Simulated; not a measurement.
TaAs$_{2}$:
```
CELL_PARAMETERS angstrom
      4.71788     1.70992     0.00000
     -4.71788     1.70992     0.00000
     -3.88421     0.00000     6.80881
ATOMIC_POSITIONS crystal
  Ta 0.84303 0.15697 0.80457
  Ta 0.15697 0.84303 0.19543
  As 0.14044 0.85956 0.52756
  As 0.85956 0.14044 0.47244
  As 0.59446 0.40554 0.89258
  As 0.40554 0.59446 0.10742
```

Relaxed with PBE. Special points in fractions of this cell's reciprocal vectors: Γ (0.000, 0.000, 0.000); C (0.294, 0.294, 0.000); C2 (-0.294, 0.706, 0.000); Y2 (-0.500, 0.500, 0.000); M2 (-0.500, 0.500, 0.500); D (-0.268, 0.732, 0.500); D2 (0.268, 0.268, 0.500); A (0.000, 0.000, 0.500); L2 (0.000, 0.500, 0.500); V2 (0.000, 0.500, 0.000).

### Question
List the band energies nearest the Fermi level at these points for plane-wave PAW PBE.

### Answer
In eV from the Fermi level; about four levels below and three above (degenerate sets whole), none deeper than 8.9 eV; points with the same levels are listed once.

| k | below | above |
|---|---|---|
| Γ | -1.86 -1.15 -0.93 -0.47 | 0.96 1.27 1.81 |
| C | -2.31 -1.75 -1.60 -1.24 | 0.85 0.96 1.83 |
| Y2 | -1.07 -0.89 -0.23 -0.08 | 0.64 0.94 1.59 |
| M2 | -1.78 -1.13 -0.85 -0.72 | 0.11 0.62 1.04 |
| D | -2.54 -2.22 -1.82 -0.93 | 1.25 1.45 1.66 |
| A | -1.84 -1.47 -0.87 -0.31 | 0.09 2.14 2.20 |
| L2 | -2.21 -1.86 -1.70 -0.80 | 0.55 1.34 1.85 |
| V2 | -2.27 -1.96 -1.52 -1.14 | 1.50 1.88 2.38 |

Space group C2/m. The workflow started from a Materials Project entry (that database holds measured and hypothetical structures alike); the Crystallography Open Database copy checked does not list it. Whether it is the stable phase at ambient conditions was not checked. The PBE relaxation kept the symmetry of its start; whether a distortion lowers the energy is not shown. The run is not spin-polarised. Spin–orbit coupling is left out wherever it is not named.

Potentials: the earlier of the program's two PAW sets.
